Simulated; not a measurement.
## Pressure against volume in Tl₂S₃

The cell was found from a structure generator's guess, not taken from experiment.

All numbers below come from DFT PBE, scalar-relativistic, plane waves, PAW. The final run on the 5-atom cell used 420 eV, a Γ-centred 6×6×8 mesh, 0.10 eV smearing and no spin polarisation.

```xyz
5
Lattice="3.7466 -4.1974 0.0000 3.7466 4.1974 0.0000 0.0000 0.0000 4.3522" Properties=species:S:1:pos:R:3 pbc="T T T"
Tl    1.8733   -2.0987    2.1761
Tl    1.8733    2.0987    2.1761
S     3.7466   -1.0171    0.0000
S     3.7466    1.0171    0.0000
S     0.0000    0.0000    2.1761
```

The cell was set to several volumes, with shape and atoms relaxed at each where symmetry leaves them free. Pressure is positive in compression, and energies count from the lowest row. No row has a gap on its mesh.

```csv
row,V (Å³/atom),P (GPa),ΔE (meV/atom)
1,24.092,5.41,48.3
2,24.913,3.65,25.3
3,25.735,?,?
4,26.556,0.98,2.4
5,27.377,-0.01,0.0
6,28.198,-0.80,2.2
7,29.020,-1.44,8.1
8,30.115,-2.08,20.4
```

Question: Find B = −V·ΔP/ΔV from rows 4 and 6 and from rows 1 and 2, and from the two its slope B′ and its value B0 at zero pressure.

Answer: Rows 4 and 6 give −(26.556 + 28.198)/2 × (-0.80 − (0.98))/(28.198 − 26.556) = 29.7 GPa at a mean pressure of 0.09 GPa. Rows 1 and 2 give −(24.092 + 24.913)/2 × (3.65 − (5.41))/(24.913 − 24.092) = 52.5 GPa at a mean pressure of 4.53 GPa. So B′ = (52.5 − 29.7)/(4.53 − (0.09)) = 5.14 and B0 = 29.7 − 5.14 × (0.09) = 29.2 GPa. A third-order Birch–Murnaghan fit to all the energies gives B0 = 29.5 GPa and B′ = 5.7.

Question: Estimate the pressure and energy of row 3.

Answer: From row 5, V0 = 27.377 × (1 + (-0.01)/29.2) = 27.368 Å³/atom. Murnaghan's form P = (B0/B′)·[(V0/V)^B′ − 1] gives (29.2/5.14) × [(27.368/25.735)^5.14 − 1] = 2.11 GPa; the computed pressure is 2.19 GPa, so the estimate is off by -0.08 GPa. The work of compression from row 4, with the mean of the two pressures, gives ΔE = 2.4 + (2.11 + 0.98)/2 × (26.556 − 25.735)/160.2 × 1000 = 10.3 meV/atom (1 eV/Å³ = 160.2 GPa); the computed value is 10.5 meV/atom.

These runs have no spin–orbit coupling, which can matter for Tl. All volumes keep the k mesh of the relaxed cell. A later test with randomly moved atoms came back to the same energy, though modes that don't fit the test's cell weren't probed.

Wall time of the runs with 5 atoms in the input, where recorded: PBE cell relaxation (2 runs), 16 to 53 s each; PBE fixed-volume relaxation (7 runs), 48 to 58 s each. They ran on one thread of Arm Neoverse V2. Launch command: `dft run input.yaml --threads 1 --pin off --max-ram 2560MiB --backend cpu --events-out ev --progress --plain --runs-dir out`. Each time covers all that its run computed. The hosts were shared with other jobs. The program was a development build.
